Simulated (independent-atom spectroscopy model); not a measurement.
## Electron backscattering and penetration of Mn₃Ni₂₀P₆

Material: Mn₃Ni₂₀P₆, density 7.668 g/cm³ (from a DFT-relaxed cell). Monte Carlo simulation with 6000 electron tracks, free-atom Dirac elastic cross sections and the Joy-Luo stopping power; no straggling, secondaries or channelling.

Beam tilt 60° from the normal.

| beam (keV) | backscatter coefficient | mean exit energy / beam energy | depth holding 99 % of tracks (nm) | median deposition depth (nm) | radius holding 90 % of exits (nm) |
| --- | --- | --- | --- | --- | --- |
| 3 | 0.47 | 0.73 | 48 | 12 | 32 |
| 7 | 0.49 | 0.76 | 180 | 46 | 110 |
| 10 | 0.49 | 0.76 | 330 | 85 | 200 |

Run: 0.55 s of CPU time on 1 thread of Intel(R) Xeon(R) Processor @ 2.60GHz (shared host), peak memory 0.87 GiB.
